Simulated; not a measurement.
## LuAl2Sn2, settings compared

Launch command:

```bash
dft run input.yaml --threads 1 --pin off --max-ram 2560MiB --backend cpu --events-out ev --progress --plain --runs-dir out
```

Input:

```yaml
crystal:
  lattice:
    - [4.357913, 0.0, 0.0]
    - [-2.178956, 3.774068, 0.0]
    - [0.0, 0.0, 6.92971]
  atoms:
    - { symbol: Al, position: [0.3333, 0.6667, 0.6415] }
    - { symbol: Al, position: [0.6667, 0.3333, 0.3585] }
    - { symbol: Lu, position: [0.0, 0.0, 0.0] }
    - { symbol: Sn, position: [0.3333, 0.6667, 0.25137] }
    - { symbol: Sn, position: [0.6667, 0.3333, 0.74863] }
  symmetry: { tolerance: 0.0003 }
kpoints:
  mp_grid: { grid: [5, 5, 3], shift: [0, 0, 0] }
magnetization:
  spin_polarized: false
scf:
  occupations: { method: fermi_dirac }
hamiltonian:
  pseudopotentials: { kind: paw }
  xc: pbesol
basis:
  ecutwfc: 420
output:
  forces: true
  stress: true
  eigenvalues: true
```

Origin of the cell: a known structure type with other elements, at an estimated volume, so it need not be a known compound.

The smearing width isn't typed, so it takes its default of 0.1 eV.

Output of this run (shortened):

```
SCF iter   1: F=—  HF=-27560.693390 eV  Δρ=2.94e-3  dr2=1.40e-2
SCF iter   2: F=—  HF=-27560.691432 eV  Δρ=1.62e-3  dr2=5.23e-3
SCF iter   3: F=—  HF=-27560.690838 eV  Δρ=3.91e-4  dr2=2.36e-4
SCF iter   4: F=—  HF=-27560.690703 eV  Δρ=2.99e-4  dr2=1.42e-4
SCF iter   5: F=—  HF=-27560.690642 eV  Δρ=1.12e-4  dr2=2.94e-5
SCF iter   6: F=—  HF=-27560.690615 eV  Δρ=4.22e-5  dr2=3.79e-6
SCF iter   7: F=—  HF=-27560.690614 eV  Δρ=1.30e-5  dr2=3.15e-7
SCF iter   8: F=-27560.690614 eV  HF=-27560.690614 eV  Δρ=3.49e-6  dr2=3.52e-8
SCF 1 converged in 8 iterations: F = -27560.690614 eV  dr2 = 3.52e-8
SCF converged after 8 iterations
Free energy (F): -27560.690614 eV
Harris-Foulkes:  -27560.690614 eV  (|F-HF|=2.74e-8)
Internal energy: -27560.633161 eV  (E = F + TS)
E sigma→0 (E₀):  -27560.661888 eV
Entropy (-TS):   -0.057453 eV (-11.491 meV/atom)
Fermi energy:    11.258710 eV
--- Per-component energies (eV) ---
  E_band       = -208.778676
  E_kinetic    = 845.582029
  E_local      = -10435.407624  (includes V_loc(G=0)·N_el)
  E_nonlocal   = 543.458870
  E_hartree    = 4861.760902
  E_xc         = -1055.419967
  E_vxc        = -512.356371  (∫ρ·V_xc dr)
  E_paw        = -16298.954539  (= ΣΔE_a)
  E_vpaw       = -373.590636  (= ΣTr[D̂ρ^β])
  E_aug_tail   = 0.000034  (compensation charges beyond the density's cutoff)
  E_ewald      = -6023.452992
  E_core_change = 1.800125  (= ΣΔE_core)
  E_smearing   = -0.057453  (= −TS)
  Σ components = -27560.690614   (vs F -27560.690614, Δ=0.00e0)
--- Forces (eV/Å), atoms counted from 1 ---
  atom   1  Al     0.000000     0.000000     0.103813
  atom   2  Al    -0.000000    -0.000000    -0.103813
  atom   3  Lu    -0.000000    -0.000000     0.000000
  atom   4  Sn     0.000000     0.000000    -0.593798
  atom   5  Sn    -0.000000    -0.000000     0.593798
  max |Σ_I F_I| component: 1.11e-16 eV/Å
--- Stress (GPa, compression-positive) ---
        6.663363       0.000000       0.000000
        0.000000       6.663363      -0.000000
       -0.000000      -0.000000       1.298433
  P = ⅓ Tr σ = 4.8751 GPa (48.751 kbar)
```

The same input was run again with these changes:

1. `basis.ecutrho_ratio` default → 8
2. `kpoints.mp_grid.shift` [0, 0, 0] → [0.5, 0.5, 0.5]
3. `kpoints.mp_grid.grid` [5, 5, 3] → [2, 2, 2]
4. `hamiltonian.hubbard` default → { sites: [{ species: Sn, l: f, u_eff: 30.0 }] }; `scf.max_iter` default → 100

```csv
run,end,SCF iterations,P (GPa),max force component (eV/Å),gap on mesh (eV),moment (μB),ΔE(σ→0) (meV/atom)
base,converged,8,4.88,0.594,none,–,0
1,converged,8,4.88,0.594,none,–,0.00
2,converged,8,4.46,0.643,none,–,16.25
3,converged,9,4.95,0.349,none,–,287.55
4,input refused,0,–,–,–,–,–
```

Energies are compared only where functional, datasets, charge and starting cell are the same.

Not properties of the system: run 3 (too coarse or loose: `kpoints.mp_grid.grid` = [2, 2, 2]).

Caveats of the base run: no moments, though an odd count or open d shells may carry them; no spin-orbit coupling, though heavy elements are present; the k mesh is coarse if the cell is a metal.

Run 2: the k mesh keeps only part of the crystal's symmetry.

Time of the base run: 1.6 s on 1 thread of AMD EPYC 9R45 96-Core Processor (Zen 5), on a shared host, peak memory 0.45 GiB, from the program's own first density.
